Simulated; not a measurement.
GeS (NiAs type, P6_3/mmc) under volume change, the unnamed program at the HSE06 level (PAW), shape and atoms relaxed at each volume.

```tsv
V (Å³/atom)	E − E(relaxed) (meV/atom)	P (GPa)
18.494	31.8	6.04
19.103	12.6	3.71
19.713	3.0	1.45
20.323	0.0	0.01
20.932	3.4	-1.78
21.542	(withheld)	(withheld)
22.152	(withheld)	(withheld)
```

### Question
Complete the blanks.

### Answer

- 22.152, E − E(relaxed) (meV/atom): 29.1
- 22.152, P (GPa): -4.84
- 21.542, E − E(relaxed) (meV/atom): 13.4
- 21.542, P (GPa): -3.41

### Question
What does a third-order Birch–Murnaghan fit give for V₀, B₀ and B′?

### Answer
V₀ = 20.26 Å³/atom, B₀ = 59.5 GPa, B′ = 2.2. B′ is only loosely fixed: the pressure falls less from 19.713 to 20.323 Å³/atom than over the next step, where a smooth curve would fall more. Such scatter can come from the coarse k-mesh of a hybrid run without a gap, so the low B′ shouldn't be read as a property of the material.

The cell is a constructed one: a structure type filled with these elements; neither database checked (COD, Materials Project) lists it. COD files the formula under space group No. 62, so this cell is another polymorph or a model. Whether it is the stable phase at ambient conditions was not checked. The HSE06 relaxation kept the symmetry of its start; whether a distortion lowers the energy is not shown. The hybrid run found no gap, on a coarse k-mesh.

Potentials: the later of the program's two PAW sets.
